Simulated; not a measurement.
A run. Input:

Input:
```yaml
crystal:
  lattice:
    - [3.6825491632, 0.0, 0.0]
    - [0.0, 3.6825491632, 0.0]
    - [0.0, 0.0, 7.1737781996]
  atoms:
    - { symbol: Al, position: [0.0, 0.5, 0.0] }
    - { symbol: Ni, position: [0.5, 0.5, 0.7555472247] }
    - { symbol: Al, position: [0.5, 0.0, 0.0] }
    - { symbol: Al, position: [0.0, 0.0, 0.7139952988] }
    - { symbol: Ni, position: [0.0, 0.5, 0.5] }
    - { symbol: Ni, position: [0.5, 0.5, 0.2444527753] }
    - { symbol: Ni, position: [0.5, 0.0, 0.5] }
    - { symbol: Al, position: [0.0, 0.0, 0.2860047012] }
kpoints:
  mp_grid: { grid: [11, 11, 6] }
basis: { xc_grid: 2 }
hamiltonian:
  xc: pbesol
  pseudopotentials: { paw: { folder: ./paw }, kind: paw }
scf:
  occupations: { method: gaussian, width: 0.1 }
relax:
  f_tol: 0.002
  max_steps: 60
  cell: { stress_tol: 0.015 }
output: { eigenvalues: true }
```

Output (shortened):

```
Pseudopotential: Al, paw, valence charge 3
Pseudopotential: Ni, paw, valence charge 18
Functional definition: PBEsol
Crystal: 8 atoms, lattice volume = 97.285 Å³
Basis set: ecut = 420 eV, 1871 PW (Γ), exchange–correlation on 50×50×96 points (8 copies of the dense FFT grid, shifted against one another)
Bands: 51, of which v1, the nominal top of the filled ones, is band 42 counted from 1 (41 counted from 0)
Symmetry: 16 space group operations
Space group: P4/mmm (ITA 123), of the structure as read, at distance tolerance 4.6e-5 Å
k-points: 84 of 726
SCF iter   1: F=—  HF=-25322.366658 eV  |F-HF|=—  |Δ(HF+E_count)|=         —  Δρ=6.44e-2  dr2=5.00e0  ethr=3.10e-3  ⟨swp⟩=7.8  Hψ=17722  notcnv=0  defer=5
preconditioner: auto → Kerker (q_TF=auto, 2.662 Å⁻¹)
SCF iter   2: F=—  HF=-25321.738572 eV  |F-HF|=—  |Δ(HF+E_count)|=   6.28e-1  Δρ=2.83e-2  dr2=1.53e0  ethr=3.10e-3  ⟨swp⟩=2.0  Hψ=5423  notcnv=0  defer=258
SCF iter   3: F=—  HF=-25321.317116 eV  |F-HF|=—  |Δ(HF+E_count)|=   4.21e-1  Δρ=1.78e-2  dr2=4.25e-1  ethr=1.82e-3  ⟨swp⟩=2.0  Hψ=5090  notcnv=0  defer=258
SCF iter   4: F=—  HF=-25321.252057 eV  |F-HF|=—  |Δ(HF+E_count)|=   6.51e-2  Δρ=4.95e-3  dr2=1.81e-2  ethr=5.06e-4  ⟨swp⟩=2.2  Hψ=5823  notcnv=0  defer=249
SCF iter   5: F=—  HF=-25321.250109 eV  |F-HF|=—  |Δ(HF+E_count)|=   1.95e-3  Δρ=8.39e-4  dr2=8.00e-4  ethr=2.16e-5  ⟨swp⟩=1.8  Hψ=5804  notcnv=0  defer=238
SCF iter   6: F=—  HF=-25321.250048 eV  |F-HF|=—  |Δ(HF+E_count)|=   6.09e-5  Δρ=2.62e-4  dr2=8.44e-5  ethr=9.52e-7  ⟨swp⟩=2.0  Hψ=6546  notcnv=0  defer=238
SCF iter   7: F=—  HF=-25321.250072 eV  |F-HF|=—  |Δ(HF+E_count)|=   2.41e-5  Δρ=9.07e-5  dr2=6.73e-6  ethr=1.00e-7  ⟨swp⟩=2.1  Hψ=6492  notcnv=0  defer=238
SCF iter   8: F=—  HF=-25321.250070 eV  |F-HF|=—  |Δ(HF+E_count)|=   1.89e-6  Δρ=5.14e-5  dr2=2.85e-6  ethr=8.01e-9  ⟨swp⟩=2.0  Hψ=6992  notcnv=0  defer=238
SCF iter  10: F=-25321.250070 eV  HF=-25321.250070 eV  |F-HF|=1.92e-8  |Δ(HF+E_count)|=   1.83e-8  Δρ=3.70e-6  dr2=2.04e-8  ethr=1.19e-10  ⟨swp⟩=10.3  Hψ=18872  notcnv=0
SCF 1 converged in 10 iterations: F = -25321.250070 eV  dr2 = 2.04e-8
relax step   1: F+E_penalty+E_count = -25321.25006996 eV  Δ(F+E_penalty+E_count) = +0.000e0 eV  max|allowed force component| = 1.072e-2 eV/Å  Δτ_max = 0.0000 Å  P = +0.022 GPa  Ω = 97.285 Å³  (10 SCF iters, dr2 threshold 1.00e-7 eV, accepted)
Crystal: 8 atoms, lattice volume = 97.294 Å³
iter 1 solved again at ethr=3.82e-9 eV; its pass at ethr=3.10e-3 eV (dr2=3.21e-6 eV) is discarded
SCF iter   1: F=—  HF=-25321.250055 eV  |F-HF|=—  |Δ(HF+E_count)|=         —  Δρ=4.62e-5  dr2=3.04e-6  ethr=3.82e-9  ⟨swp⟩=2.0  Hψ=17114  notcnv=0
preconditioner: auto → Kerker (q_TF=auto, 2.662 Å⁻¹)
SCF iter   2: F=—  HF=-25321.250078 eV  |F-HF|=—  |Δ(HF+E_count)|=   2.34e-5  Δρ=2.42e-5  dr2=1.53e-6  ethr=3.62e-9  ⟨swp⟩=1.0  Hψ=4284  notcnv=0
SCF iter   3: F=—  HF=-25321.250078 eV  |F-HF|=—  |Δ(HF+E_count)|=   2.61e-7  Δρ=4.86e-6  dr2=1.34e-7  ethr=1.83e-9  ⟨swp⟩=2.3  Hψ=5946  notcnv=0
SCF iter   4: F=—  HF=-25321.250078 eV  |F-HF|=—  |Δ(HF+E_count)|=   2.22e-8  Δρ=4.02e-6  dr2=2.14e-8  ethr=1.59e-10  ⟨swp⟩=2.2  Hψ=6203  notcnv=0
iter 5 did not close the SCF: its close was put off for the readings that it lacked (scf_convergence_deferred on its scf_iter line)
SCF iter   5: F=-25321.250078 eV  HF=-25321.250078 eV  |F-HF|=3.64e-10  |Δ(HF+E_count)|=   1.61e-9  Δρ=9.88e-7  dr2=6.21e-10  ethr=2.55e-11  ⟨swp⟩=1.0  Hψ=4285  notcnv=0
SCF iter   6: F=-25321.250078 eV  HF=-25321.250078 eV  |F-HF|=3.27e-11  |Δ(HF+E_count)|=  4.73e-11  Δρ=2.34e-7  dr2=6.82e-11  ethr=1.00e-12  ⟨swp⟩=2.0  Hψ=13898  notcnv=0
SCF 2 converged in 6 iterations: F = -25321.250078 eV  dr2 = 6.82e-11
relax step   2: F+E_penalty+E_count = -25321.25007788 eV  Δ(F+E_penalty+E_count) = -7.920e-6 eV  max|allowed force component| = 6.887e-3 eV/Å  Δτ_max = 0.0005 Å  P = +0.008 GPa  Ω = 97.294 Å³  energy of the carried Pulay correction = -2.579e-6 eV  (6 SCF …
Crystal: 8 atoms, lattice volume = 97.297 Å³
iter 1 solved again at ethr=1.59e-8 eV; its pass at ethr=3.10e-3 eV (dr2=1.33e-5 eV) is discarded
SCF iter   1: F=—  HF=-25321.250056 eV  |F-HF|=—  |Δ(HF+E_count)|=         —  Δρ=8.79e-5  dr2=1.30e-5  ethr=1.59e-8  ⟨swp⟩=2.0  Hψ=18475  notcnv=0
preconditioner: auto → Kerker (q_TF=auto, 2.662 Å⁻¹)
SCF iter   2: F=—  HF=-25321.250073 eV  |F-HF|=—  |Δ(HF+E_count)|=   1.69e-5  Δρ=4.67e-5  dr2=6.23e-6  ethr=1.55e-8  ⟨swp⟩=1.0  Hψ=4284  notcnv=0
SCF iter   3: F=—  HF=-25321.250084 eV  |F-HF|=—  |Δ(HF+E_count)|=   1.15e-5  Δρ=9.48e-6  dr2=4.27e-7  ethr=7.42e-9  ⟨swp⟩=2.3  Hψ=5877  notcnv=0
SCF iter   4: F=—  HF=-25321.250084 eV  |F-HF|=—  |Δ(HF+E_count)|=   5.57e-8  Δρ=7.45e-6  dr2=6.35e-8  ethr=5.09e-10  ⟨swp⟩=2.3  Hψ=6052  notcnv=0
SCF iter   5: F=—  HF=-25321.250084 eV  |F-HF|=—  |Δ(HF+E_count)|=   5.38e-9  Δρ=1.93e-6  dr2=3.55e-9  ethr=7.56e-11  ⟨swp⟩=1.0  Hψ=4286  notcnv=0
SCF iter   6: F=-25321.250084 eV  HF=-25321.250084 eV  |F-HF|=4.58e-10  |Δ(HF+E_count)|=  2.76e-10  Δρ=8.55e-7  dr2=4.25e-10  ethr=3.53e-12  ⟨swp⟩=4.0  Hψ=14980  notcnv=0
SCF 3 converged in 6 iterations: F = -25321.250084 eV  dr2 = 4.25e-10
relax step   3: F+E_penalty+E_count = -25321.25008421 eV  Δ(F+E_penalty+E_count) = -6.335e-6 eV  max|allowed force component| = 3.168e-4 eV/Å  Δτ_max = 0.0010 Å  P = +0.006 GPa  Ω = 97.297 Å³  energy of the carried Pulay correction = -3.257e-6 eV  (6 SCF …
Crystal: 8 atoms, lattice volume = 97.297 Å³
iter 1 solved again at ethr=2.57e-6 eV; its pass at ethr=3.10e-3 eV (dr2=2.16e-3 eV) is discarded
SCF iter   1: F=—  HF=-25321.250052 eV  |F-HF|=—  |Δ(HF+E_count)|=         —  Δρ=1.88e-6  dr2=2.13e-9  ethr=2.57e-6  ⟨swp⟩=2.0  Hψ=26219  notcnv=0
preconditioner: auto → Kerker (q_TF=auto, 2.662 Å⁻¹)
SCF iter   2: F=—  HF=-25321.250086 eV  |F-HF|=—  |Δ(HF+E_count)|=   3.41e-5  Δρ=7.09e-7  dr2=2.56e-10  ethr=2.54e-12  ⟨swp⟩=4.1  Hψ=12420  notcnv=0
SCF iter   3: F=—  HF=-25321.250086 eV  |F-HF|=—  |Δ(HF+E_count)|=  2.91e-11  Δρ=4.73e-7  dr2=1.26e-10  ethr=1.00e-12  ⟨swp⟩=1.0  Hψ=4284  notcnv=0
SCF iter   4: F=—  HF=-25321.250086 eV  |F-HF|=—  |Δ(HF+E_count)|=  2.18e-11  Δρ=1.28e-7  dr2=1.74e-11  ethr=1.00e-12  ⟨swp⟩=1.0  Hψ=4284  notcnv=0
iter 5 did not close the SCF: its close was put off for the readings that it lacked (scf_convergence_deferred on its scf_iter line)
SCF iter   5: F=-25321.250086 eV  HF=-25321.250086 eV  |F-HF|=0.00e0  |Δ(HF+E_count)|=  1.09e-11  Δρ=3.48e-8  dr2=1.61e-12  ethr=1.00e-12  ⟨swp⟩=1.0  Hψ=4284  notcnv=0
iter 6 did not close the SCF: its close was put off for the readings that it lacked (scf_convergence_deferred on its scf_iter line)
SCF iter   6: F=-25321.250086 eV  HF=-25321.250086 eV  |F-HF|=3.64e-12  |Δ(HF+E_count)|=    0.00e0  Δρ=2.40e-8  dr2=4.08e-13  ethr=1.00e-12  ⟨swp⟩=1.0  Hψ=4284  notcnv=0
iter 7 did not close the SCF: its close was put off for the readings that it lacked (scf_convergence_deferred on its scf_iter line)
SCF iter   7: F=-25321.250086 eV  HF=-25321.250086 eV  |F-HF|=0.00e0  |Δ(HF+E_count)|=  3.64e-12  Δρ=1.07e-8  dr2=6.36e-14  ethr=1.00e-12  ⟨swp⟩=1.0  Hψ=4284  notcnv=0
iter 8 did not close the SCF: its close was put off for the readings that it lacked (scf_convergence_deferred on its scf_iter line)
SCF iter   8: F=-25321.250086 eV  HF=-25321.250086 eV  |F-HF|=1.82e-11  |Δ(HF+E_count)|=    0.00e0  Δρ=7.74e-9  dr2=3.52e-14  ethr=1.00e-12  ⟨swp⟩=1.0  Hψ=4284  notcnv=0
SCF iter   9: F=-25321.250086 eV  HF=-25321.250086 eV  |F-HF|=3.64e-12  |Δ(HF+E_count)|=  3.64e-12  Δρ=4.90e-9  dr2=1.59e-14  ethr=1.00e-12  ⟨swp⟩=2.1  Hψ=12241  notcnv=0
SCF 4 converged in 9 iterations: F = -25321.250086 eV  dr2 = 1.59e-14
relax step   4: F+E_penalty+E_count = -25321.25008578 eV  Δ(F+E_penalty+E_count) = -1.566e-6 eV  max|allowed force component| = 3.184e-4 eV/Å  Δτ_max = 0.0000 Å  P = +0.006 GPa  Ω = 97.297 Å³  stress off target by 8.67e-3 GPa  SCF on the basis re-selected at …
basis re-selected at this cell: Δ(F+E_penalty+E_count) = -1.566e-6 eV, ΔP = +0.000 GPa vs the last step
the relaxation is at rest under the 16 symmetry operations that the run kept from its start: a minimum is not shown …
SCF converged after 9 iterations
Stability not checked: this state was not tested for a lower state beside it, because too few of the mixer's solves of this state at the end of the SCF gave a …
Free energy (F): -25321.250086 eV
Harris-Foulkes:  -25321.250086 eV  (|F-HF|=3.64e-12)
Internal energy: -25321.228759 eV  (E = F + TS)
E sigma→0 (E₀):  -25321.239422 eV
Entropy (-TS):   -0.021327 eV (-2.666 meV/atom)
Fermi energy:    13.420612 eV
--- Per-component energies (eV) ---
  E_band       = -1372.329193
  E_kinetic    = 1468.924138
  E_local      = -18210.823653  (includes V_loc(G=0)·N_el)
  E_nonlocal   = -421.035983
  E_hartree    = 9453.617189
  E_xc         = -604.659351
  E_vxc        = -707.113186  (∫ρ·V_xc dr)
  E_paw        = -8319.648422  (= ΣΔE_a)
  E_vpaw       = -2409.518291  (= ΣTr[D̂ρ^β])
  E_aug_tail   = 0.003395  (compensation charges beyond the density's cutoff)
  E_ewald      = -8688.471786
  E_core_change = 0.865713  (= ΣΔE_core)
  E_smearing   = -0.021327  (= −TS)
  E_closure    = 0.000000  (closes the sum)
  Σ components = -25321.250086   (vs F -25321.250086, Δ=0.00e0)
  [band-id]    e_kinetic+e_local+e_nonlocal+2·e_hartree+e_vxc+e_vpaw+e_augmentation_tail = -1372.329201   (vs E_band -1372.329193, Δ=-8.17e-6)
--- Forces (eV/Å), atoms counted from 1 ---
  atom   1  Al     0.00000000     0.00000000     0.00000000
  atom   2  Ni     0.00000000     0.00000000    -0.00031840
  atom   3  Al     0.00000000     0.00000000     0.00000000
  atom   4  Al     0.00000000     0.00000000    -0.00025646
  atom   5  Ni     0.00000000     0.00000000     0.00000000
  atom   6  Ni     0.00000000     0.00000000     0.00031840
  atom   7  Ni     0.00000000     0.00000000     0.00000000
  atom   8  Al     0.00000000     0.00000000     0.00025646
  max |Σ_I F_I| component: 1.63e-19 eV/Å
--- Stress (GPa, compression-positive) ---
        0.008668       0.000000       0.000000
        0.000000       0.008668       0.000000
        0.000000       0.000000       0.000523
  P = ⅓ Tr σ = 0.0060 GPa (0.060 kbar)
--- Band table (eV; the first three rows and the last of 84) ---
  k-point 0: bands = ["-89.5704", "-89.5702", "-89.3001", "-89.2875", "-50.1327", "-50.1327", "-50.1310", "-50.1310", "-50.1033", "-50.1000", "-49.9682", "-49.9682", "-49.8649", "-49.8561", "-49.7176", "-49.7176", "2.1318", "5.2352", "5.3163", "9.4392", …
  k-point 1: bands = ["-89.5704", "-89.5702", "-89.3001", "-89.2875", "-50.1327", "-50.1327", "-50.1311", "-50.1311", "-50.1036", "-50.0998", "-49.9682", "-49.9682", "-49.8650", "-49.8561", "-49.7176", "-49.7176", "2.1918", "4.4773", "6.2036", "9.4389", …
  k-point 2: bands = ["-89.5703", "-89.5702", "-89.3001", "-89.2875", "-50.1327", "-50.1327", "-50.1311", "-50.1311", "-50.1040", "-50.0993", "-49.9682", "-49.9682", "-49.8650", "-49.8561", "-49.7176", "-49.7176", "2.3431", "3.8740", "7.1960", "9.0906", …
  k-point 83: bands = ["-89.5702", "-89.5702", "-89.2940", "-89.2937", "-50.1347", "-50.1347", "-50.1318", "-50.1318", "-50.1034", "-50.0996", "-50.0043", "-49.9255", "-49.8599", "-49.8598", "-49.7577", "-49.6857", "6.3894", "7.3467", "7.3909", "7.6647", …
--- Relaxed structure (3 steps of the walk, 3 accepted, 1 SCFs on fresh bases) ---
  F+E_penalty+E_count = -25321.25008578 eV   max|allowed force component| = 3.184e-4 eV/Å   (the final SCF, on the basis selected at the relaxed cell)
  cell:  # Å, volume = 97.2969 Å³
    - [3.682764081770044, 0.0, 0.0]
    - [0.0, 3.682764081770044, 0.0]
    - [0.0, 0.0, 7.173829243979139]
  atoms:
    - { symbol: Al, position: [0.0, 0.5, 0.0] }
    - { symbol: Ni, position: [0.5, 0.5, 0.7557656074463452] }
    - { symbol: Al, position: [0.5, 0.0, 0.0] }
    - { symbol: Al, position: [0.0, 0.0, 0.7139883394078864] }
    - { symbol: Ni, position: [0.0, 0.5, 0.49999999999999994] }
    - { symbol: Ni, position: [0.5, 0.5, 0.24423439255365456] }
    - { symbol: Ni, position: [0.5, 0.0, 0.49999999999999994] }
    - { symbol: Al, position: [0.0, 0.0, 0.28601166059211347] }
```

Cost: around 2.3 core-minutes (rough) on shared cores.

The start of the workflow was typed in or built on a structure type; neither database checked (COD, Materials Project) lists it. It is not the phase usual at ambient conditions (space group No. 221). Symmetry was held in the PBEsol relaxation; its stability against distortions is not shown here. No spin polarisation was allowed. The program gave a warning on the electronic state, which may not be the lowest.

Potentials: the earlier of the program's two PAW sets. The files were generated under PBE; for other functionals the program regenerates the frozen cores, and for LDA and PBEsol the local potential too.

The program is a plane-wave DFT code.
